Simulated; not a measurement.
Data:

MgS (rock salt, space group No. 225), a = 5.205 Å, b = 5.205 Å, c = 5.205 Å, α = 90.00°, β = 90.00°, γ = 90.00°; the cell used has 2 atoms.

This is the r²SCAN-relaxed structure.

Q: All from r²SCAN (plane waves, PAW), unless another level is named. Predict the Born charges (a third of the trace).

A: Mg +2.30, S -2.30 e.

Q: Give the static dielectric constant ε0 (ions relaxed, cell fixed).

A: 14.4.

Q: Predict the Bader charges.

A: Mg +1.71, S -1.71 e.

Q: Predict the electronic dielectric constant ε∞ (DFPT).

A: 4.89.

Space group Fm-3m (rock salt). The cell was relaxed with r²SCAN under the symmetry of its start; phonons on a q-mesh show no instability.

Potentials: the earlier of the program's two PAW sets. The files were generated under PBE; for other functionals the program regenerates the frozen cores, and for LDA and PBEsol the local potential too.
